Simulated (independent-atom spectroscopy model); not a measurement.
## Data sheet for BaAl₂Si₂ from an independent-atom model

Density 3.498 g/cm³ (from a DFT-relaxed cell); formula mass 247 g/mol; mass fractions Ba 55.5 %, Al 21.8 %, Si 22.7 %.

**Photon attenuation.** Calculated by the mixture rule from the Elam, Ravel and Sieber tables (narrow beam).

| hν (keV) | μ/ρ (cm²/g) | half-value layer (mm) | photo (%) | coherent (%) | incoherent (%) |
| --- | --- | --- | --- | --- | --- |
| 5 | 231.8 | 0.00855 | 98.5 | 1.4 | 0.0 |
| 15 | 39.30 | 0.0504 | 96.7 | 3.1 | 0.2 |
| 30 | 6.069 | 0.326 | 90.0 | 8.1 | 2.0 |
| 40 | 13.92 | 0.142 | 96.8 | 2.3 | 0.9 |
| 45 | 10.28 | 0.193 | 96.2 | 2.6 | 1.2 |
| 55.6 | 5.934 | 0.334 | 94.7 | 3.2 | 2.1 |
| 78.1 | 2.442 | 0.812 | 90.5 | 4.4 | 5.1 |
| 80 | 2.294 | 0.864 | 90.0 | 4.5 | 5.5 |
| 100 | 1.297 | 1.53 | 85.2 | 5.4 | 9.4 |
| 511 | 0.09184 | 21.6 | 13.5 | 3.6 | 82.9 |

**Electron-excited X-ray lines.** Simulated for a thin foil from relativistic binary-encounter-Bethe cross sections with tabulated yields, Coster-Kronig feeding and branching; no absorption or detector response. Only a fixed set of main lines is modelled (Kα, Kβ; from Sc Lℓ, Lη, Lα, Lβ1-4,6,15, Lγ1-3; from Gd Mα and Mβ, which are rough), and Siegbahn partners within 80 eV are merged at their weighted mean. Lines under 0.5 % are left out.

Conditions: 300 keV beam, spectrum up to 20 keV.

```
energy (keV)  assignment  relative intensity
       1.487    Al Kα1,2                94.6
       1.554    Al Kβ1,3                 1.2
       1.740    Si Kα1,2               100.0
       1.836    Si Kβ1,3                 2.8
       3.954       Ba Lℓ                 2.1
       4.331       Ba Lη                0.69
       4.465    Ba Lα1,2                55.3
       4.827      Ba Lβ1                24.7
       4.897    Ba Lβ3,4                 9.8
       5.157   Ba Lβ2,15                 8.7
       5.531      Ba Lγ1                 4.0
       5.804    Ba Lγ2,3                 2.2
```

**Electron mean free paths.** Computed with TPP-2M (inelastic) and free-atom Dirac partial waves (elastic, transport); the effective attenuation length for overlayers is L = λ(1 − 0.738 ω) with albedo ω = λ/(λ + λ_tr). The TPP-2M gap parameter is set to 0, which shortens the paths if the solid is an insulator. Both formulas are extrapolated above 2 keV.

TPP-2M valence count per formula unit: 16; free-electron plasmon energy 13.7 eV.

```
energy (eV)  inelastic λ (nm)  elastic (nm)  transport (nm)  albedo  attenuation length (nm)
        300              1.03         0.614            2.64   0.280                    0.814
        500              1.46         0.821            4.50   0.246                     1.20
        614              1.70         0.929            5.71   0.230                     1.41
        700              1.88          1.01            6.63   0.221                     1.57
       1200              2.84          1.41            13.1   0.178                     2.47
       2000              4.27          1.98            26.0   0.141                     3.82
       5000              9.08          3.77            99.1   0.084                     8.52
       9130              15.1          5.90             252   0.057                     14.5
```
